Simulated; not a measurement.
An input (plane waves, PAW) for LiAcO2 in the NaFeO2-type structure that has something wrong with it:

```yaml
crystal:
  Lattice:
    - [1.894962294902, 1.094056990904, 5.159587757501]
    - [-1.894962294902, 1.094056990904, 5.159587757501]
    - [0.0, -2.188113982293, 5.159587757398]
  atoms:
    - { symbol: Li, position: [0.5, 0.5, 0.5] }
    - { symbol: Ac, position: [0.0, 0.0, 0.0] }
    - { symbol: O, position: [0.2522208462, 0.2522208462, 0.2522208462] }
    - { symbol: O, position: [0.7477791538, 0.7477791538, 0.7477791538] }
basis:
  ecutwfc: 600
  ecutrho_ratio: 5
kpoints:
  mp_grid: { grid: [8, 8, 8] }
hamiltonian:
  xc: pbe
scf:
  occupations: { method: gaussian, width: 0.05 }
  max_iter: 50
output:
  forces: true
  stress: true
```

Launched as:
```sh
dft run input.yaml --threads 2 --pin off --max-ram 3072MiB --backend cpu --events-out ev --progress --plain --runs-dir out
```

Q: What is wrong with it?

A: A misspelt key. Against the sound input: crystal.lattice: "lattice" → "Lattice" (the cap on iterations is only a precaution).

What the program printed:

```
Error: YAML parse error: error: line 2 column 3: unknown field `Lattice`, expected one of checkpoint, saddle_side, structure_sha256, lattice, periodic, space_group, setting, atoms, reduce_to_primitive, conventional_axes, supercell, defects, symmetry, host
```

The input was refused before any iteration. It ran for 0.02 s on 2 threads of Intel(R) Xeon(R) 6975P-C (Granite Rapids), on a shared host, peak memory 0.022 GiB. The run before the change (PBE, 600 eV, 8×8×8 mesh) gave:

| run | P (GPa) | gap on the mesh (eV) | cell moment (μB) | largest force component (eV/Å) |
| --- | --- | --- | --- | --- |
| sound | 0.0 | 3.17 | – | 0.002 |

The structure was built from a prototype; whether the compound forms in it isn't claimed.

Of that run: Kohn–Sham gaps of semilocal functionals lie under measured ones, often by a third or more.
